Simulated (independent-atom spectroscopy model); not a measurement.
Simulated ion backscattering from a thin film (Rutherford cross sections with L'Ecuyer screening, mean atomic weights, no energy loss or resonances); ideal resolution, and atoms about as light as the ion give no peak. Conditions: 2 MeV ⁴He ions, scattering angle 150°.

Problem. Which composition gives this spectrum?

```
energy (keV)  relative intensity
        1591               100.0
        1829                60.2
```

In this model the signal per atom, relative to the largest, is 0.195 for the peak at 1591, 1.00 for the peak at 1829.

A. Er₂Zn₁₇
B. ErZn₅
C. ErZn₃
D. Er₆Zn₂₃

Solution. A. Assignments: 1591 Zn, 1829 Er. Intensity over signal per atom gives Zn 100.0/0.195 ≈ 510, Er 60.2/1.00 ≈ 60, in the ratio 17 : 2.
